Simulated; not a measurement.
Simulated powder pattern, Mo Kα, λ = 0.71073 Å (kinematic, ideal powder, no thermal factors, no anomalous dispersion; the 30 strongest lines at most, above 1 %, up to 2θ = 45°):

| 2θ (°) | I/Imax (%) |
|---|---|
| 11.29 | 100 |
| 13.04 | 16 |
| 18.48 | 74 |
| 21.70 | 57 |
| 22.68 | 5.5 |
| 26.25 | 14 |
| 28.65 | 26 |
| 29.41 | 8.0 |
| 32.29 | 30 |
| 34.31 | 20 |
| 37.46 | 9.4 |
| 39.25 | 19 |
| 39.83 | 4.0 |
| 42.08 | 13 |
| 43.71 | 6.8 |
| 44.24 | 2.3 |

The pattern belongs to a structure relaxed with PBE (plane waves, PAW).

Question: Which of these materials gives this?
A) GaP, zinc blende
B) Na, bcc (W type)
C) HgSe, zinc blende
D) AlAs, zinc blende

Answer: C, HgSe, zinc blende

Question: Give the lattice parameters.

Answer: a = 6.260 Å.

Space group F-43m (zinc blende). Symmetry was held in the PBE relaxation; phonons on a q-mesh show no instability. Spin–orbit coupling is left out wherever it is not named.

Potentials: the later of the program's two PAW sets.
